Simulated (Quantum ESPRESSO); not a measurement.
## Quadrupole interaction in K2LiAlF6

```yaml
crystal:
  lattice:
    - [0.00000, 3.98933, 3.98933]
    - [3.98933, 0.00000, 3.98933]
    - [3.98933, 3.98933, 0.00000]
  atoms:
    - { symbol: K, position: [0.75000, 0.75000, 0.75000] }
    - { symbol: K, position: [0.25000, 0.25000, 0.25000] }
    - { symbol: Li, position: [0.50000, 0.50000, 0.50000] }
    - { symbol: Al, position: [0.00000, 0.00000, 0.00000] }
    - { symbol: F, position: [0.76878, 0.23122, 0.23122] }
    - { symbol: F, position: [0.23122, 0.76878, 0.76878] }
    - { symbol: F, position: [0.23122, 0.76878, 0.23122] }
    - { symbol: F, position: [0.76878, 0.23122, 0.76878] }
    - { symbol: F, position: [0.23122, 0.23122, 0.76878] }
    - { symbol: F, position: [0.76878, 0.76878, 0.23122] }
```
Geometry: a computed entry of the Materials Project; it was not checked against measured cells. It is K2LiAlF6 in Fm-3m; whether this form has been observed was not checked. Stability against distortions was not tested.

Computed: field gradients by the PAW reconstruction of the field gradient on a scalar-relativistic PBE ground state (a modified build of Quantum ESPRESSO, JTH datasets), 22.5 Ha, k-mesh 5×5×5 through Γ.

```json
[
 {"site": "K (atoms 1, 2)", "site symmetry": "-43m", "Vzz (10²¹ V/m²)": "0", "η_Q": "–", "∣C_Q∣ (MHz)": "0 (³⁹K)"},
 {"site": "Li (atom 3)", "site symmetry": "m-3m", "Vzz (10²¹ V/m²)": "0", "η_Q": "–", "∣C_Q∣ (MHz)": "0 (⁷Li)"},
 {"site": "Al (atom 4)", "site symmetry": "m-3m", "Vzz (10²¹ V/m²)": "0", "η_Q": "–", "∣C_Q∣ (MHz)": "0 (²⁷Al)"},
 {"site": "F (atoms 5, 6, 7, 8, 9, 10)", "site symmetry": "4mm", "Vzz (10²¹ V/m²)": "7.40", "η_Q": "0.00", "∣C_Q∣ (MHz)": "–"}
]
```

Quadrupole moments taken as inputs (sizes, barn, from the tables of PySCF and pymatgen): ³⁹K 0.0585, ⁷Li 0.0401, ²⁷Al 0.1466.

Principal values are ordered |Vxx| ≤ |Vyy| ≤ |Vzz|, η = (Vxx − Vyy)/Vzz, and C_Q = eQVzz/h is given by its size. Cores are frozen. Against all-electron runs on small test molecules, this scheme's |Vzz| missed by −6 to +4 % (−29 % in KF) on F.
